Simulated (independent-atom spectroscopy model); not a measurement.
X-ray fluorescence of Na₂AlZnF₇

Material: Na₂AlZnF₇, density 3.255 g/cm³ (from a DFT-relaxed cell). Calculated with the Sherman equation for a thick sample under monochromatic light: primary fluorescence only, ideal detector. Only a fixed set of main lines is modelled (Kα, Kβ; from Sc Lℓ, Lη, Lα, Lβ1-4,6,15, Lγ1-3; from Gd Mα and Mβ, which are rough), and Siegbahn partners within 80 eV are merged at their weighted mean. Lines under 1 keV or 0.3 % are left out.

Conditions: 20.216 keV photons, incidence 45°, take-off 45° from the surface.

```tsv
energy (keV)	assignment	relative intensity	depth (μm)
8.631	Zn Kα1,2	100.0	61
9.572	Zn Kβ1,3	16.8	75
```

The depth is the 1/e sampling depth of each line in this geometry.

No peak is listed for Na, Al, F: its lines are not excited, lie outside the range or fall under the cut.
